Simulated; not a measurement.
Nb$_{2}$OSSe:
```yaml
crystal:
  lattice:
    - [4.05887, 0.00000, 0.00000]
    - [0.00000, 4.05887, 0.00000]
    - [0.00000, 0.00000, 33.00000]
  atoms:
    - { symbol: O, position: [0.00000, 0.00000, 0.48016] }
    - { symbol: Nb, position: [0.50000, 0.00000, 0.49738] }
    - { symbol: Nb, position: [0.00000, 0.50000, 0.49738] }
    - { symbol: Se, position: [0.50000, 0.50000, 0.55180] }
    - { symbol: S, position: [0.50000, 0.50000, 0.44820] }
```
Free-standing layer in the xy plane with vacuum along z and no interaction between images.

Relaxed with PBE. Special points in fractions of this cell's reciprocal vectors: M (0.500, 0.500, 0.000); Γ (0.000, 0.000, 0.000); X (0.000, 0.500, 0.000).

### Question
List the band energies nearest the Fermi level at these points for the unnamed program at the PBE with spin–orbit coupling level (PAW).

### Answer
In eV from the Fermi level; about four levels below and three above (degenerate sets whole), none deeper than 8.9 eV; points with the same levels are listed once.

```
k                    below                above
-  -----------------------  -------------------
M  -1.36 -1.36 -0.58 -0.58  1.38 1.38 1.87 1.87
Γ  -2.09 -2.09 -0.34 -0.34  0.37 0.37 1.65 1.65
X  -0.75 -0.75 -0.05 -0.05  0.01 0.01 0.48 0.48
```

Space group P4mm (V2Se2O-type). The layer was typed in or built on a layer type; whether it exists free-standing was not checked. The cell was relaxed with PBE under the symmetry of its start; its stability against distortions is not shown here. The workflow began spin-polarised and lost its moments.

Potentials: the later of the program's two PAW sets.
